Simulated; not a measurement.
Relaxed-ion elastic tensor of MoSe$_{2}$ in space group P6_3/mmc (No. 194; Mo on 2c, Se on 4f) in GPa (Voigt order), r²SCAN+D4 in a plane-wave PAW code; density 6.76 g/cm³, 20.79 Å³ per atom.

```
 182  45.1   9.7   0.0   0.0   0.0
45.1   182   9.7   0.0   0.0   0.0
 9.7   9.7  42.2   0.0   0.0   0.0
 0.0   0.0   0.0  13.8   0.0   0.0
 0.0   0.0   0.0   0.0  13.8   0.0
 0.0   0.0   0.0   0.0   0.0  68.7
```

Problem. Is the crystal mechanically stable?

Solution. Yes: the smallest eigenvalue of C is 13.8 GPa.

Problem. Work out the Voigt, Reuss and Hill averages.

Solution. K_V = 59.6, K_R = 34.5, K_H = 47.0; G_V = 42.1, G_R = 23.6, G_H = 32.8 GPa.

Problem. Give Young's modulus, Poisson's ratio, Pugh's ratio and the universal anisotropy index.

Solution. E = 9KG/(3K + G) = 79.9 GPa; ν = 0.22; K/G = 1.43 (brittle by the Pugh limit of 1.75); A_U = 5G_V/G_R + K_V/K_R − 6 = 4.66.

Problem. Estimate the sound speeds and the Debye temperature.

Solution. v_l = √((K + 4G/3)/ρ) = 3660 m/s, v_t = √(G/ρ) = 2200 m/s, mean 2440 m/s; Θ = (h/k)(3n/4πV)^(1/3) v_m = 264 K.

Problem. How much does each axis shrink under pressure?

Solution. Linear compressibilities β_i = Σ_j S_ij (j = 1 to 3): x 3.5, y 3.5, z 22 per TPa.

The cell was relaxed with r²SCAN+D4 under the symmetry of its start; of distortions, only those at the zone centre were tested. No spin polarisation was allowed.

Potentials: the earlier of the program's two PAW sets.
